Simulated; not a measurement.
# RbIO2: settings compared

The command:

```bash
dft run input.yaml --threads 1 --pin off --max-ram 2560MiB --backend cpu --events-out ev --progress --plain --runs-dir out
```

The input file (plane waves):

```yaml
crystal:
  lattice:
    - [3.469505, 2.018664, 0.0]
    - [3.469505, -2.018664, 0.0]
    - [0.151119, 0.0, -6.870684]
  atoms:
    - { symbol: I, position: [0.0, 0.0, 0.0] }
    - { symbol: Rb, position: [0.5, 0.5, 0.5] }
    - { symbol: O, position: [0.3343, 0.3343, 0.2067] }
    - { symbol: O, position: [0.6657, 0.6657, 0.7933] }
  symmetry: { tolerance: 0.0003 }
kpoints:
  mp_grid: { grid: [5, 5, 3], shift: [0, 0, 0] }
magnetization:
  spin_polarized: false
scf:
  occupations: { method: fermi_dirac, width: 0.0427 }
hamiltonian:
  pseudopotentials: { kind: paw }
  xc: pbe
basis:
  ecutwfc: 420
output:
  forces: true
  stress: true
  eigenvalues: true
  write_density: true
  write_potential: true
  elf: true
  volumetric_format: npy
```

Origin of the cell: a known structure type with other elements, at an estimated volume, so it need not be a known compound.

Output of this run (shortened):

```
SCF iter   1: F=—  HF=-11909.387369 eV  Δρ=4.24e-3  dr2=2.23e-2
SCF iter   2: F=—  HF=-11909.384652 eV  Δρ=2.27e-3  dr2=4.37e-3
SCF iter   3: F=—  HF=-11909.384203 eV  Δρ=1.10e-3  dr2=2.21e-3
SCF iter   4: F=—  HF=-11909.383850 eV  Δρ=2.86e-4  dr2=9.28e-5
SCF iter   5: F=—  HF=-11909.383829 eV  Δρ=9.21e-5  dr2=9.38e-6
SCF iter   6: F=—  HF=-11909.383829 eV  Δρ=2.56e-5  dr2=8.57e-7
SCF iter   7: F=-11909.383829 eV  HF=-11909.383829 eV  Δρ=5.41e-6  dr2=2.57e-8
SCF 1 converged in 7 iterations: F = -11909.383829 eV  dr2 = 2.57e-8
SCF converged after 7 iterations
Free energy (F): -11909.383829 eV
Harris-Foulkes:  -11909.383829 eV  (|F-HF|=8.12e-9)
Internal energy: -11909.355251 eV  (E = F + TS)
E sigma→0 (E₀):  -11909.369540 eV
Entropy (-TS):   -0.028578 eV (-7.144 meV/atom)
Fermi energy:    5.408506 eV
--- Per-component energies (eV) ---
  E_band       = -499.379896
  E_kinetic    = 721.968106
  E_local      = -3480.179391  (includes V_loc(G=0)·N_el)
  E_nonlocal   = 175.819693
  E_hartree    = 1523.353740
  E_xc         = -403.893105
  E_vxc        = -450.400997  (∫ρ·V_xc dr)
  E_paw        = -7742.817628  (= ΣΔE_a)
  E_vpaw       = -513.306848  (= ΣTr[D̂ρ^β])
  E_aug_tail   = 0.004580  (compensation charges beyond the density's cutoff)
  E_ewald      = -2703.611247
  E_smearing   = -0.028578  (= −TS)
  Σ components = -11909.383829   (vs F -11909.383829, Δ=0.00e0)
--- Forces (eV/Å), atoms counted from 1 ---
  atom   1  I     -0.000000     0.000000     0.000000
  atom   2  Rb     0.000000     0.000000     0.000000
  atom   3  O     -0.942977     0.000000     2.592293
  atom   4  O      0.942977    -0.000000    -2.592293
  max |Σ_I F_I| component: 1.11e-16 eV/Å
--- Stress (GPa, compression-positive) ---
       -2.369173      -0.000000      -6.845204
       -0.000000      -5.252835      -0.000000
       -6.845203      -0.000000       0.709258
  P = ⅓ Tr σ = -2.3042 GPa (-23.042 kbar)
```

The same input was run again with these changes:

1. `scf.occupations.width` 0.0427 → 0.2; `scf.convergence.dr2_threshold` default → 1.0e-06; `kpoints.mp_grid.grid` [5, 5, 3] → [3, 3, 2]
2. `scf.initial_density.chi_scale` default → 0.1
3. `kpoints.mp_grid.grid` [5, 5, 3] → [8, 8, 4]
4. `hamiltonian.xc` pbe → gga; `scf.max_iter` default → 50

```csv
run,end,SCF iterations,P (GPa),max force component (eV/Å),moment (μB),ΔE(σ→0) (meV/atom)
base,converged,7,-2.30,2.592,–,0
1,converged,6,-1.99,2.522,–,-25.48
2,converged,11,-2.30,2.592,–,0.00
3,converged,7,-2.34,2.641,–,-3.82
4,input refused,0,–,–,–,–
```

Energies are compared only where functional, datasets, charge and starting cell are the same.

Not properties of the system: run 1 (too coarse or loose: `scf.occupations.width` = 0.2, `kpoints.mp_grid.grid` = [3, 3, 2]).

Caveats of the base run: no spin, though holes on the anions or broken bonds may carry moments; no spin-orbit coupling, though heavy elements are present; the k mesh is coarse if the cell is a metal.

Run 1: the SCF threshold is loose for forces; wide smearing.

Time of the base run: 4.8 s on 1 thread of Arm Neoverse V1, with other jobs on the host, peak memory 0.36 GiB, from the program's own first density.
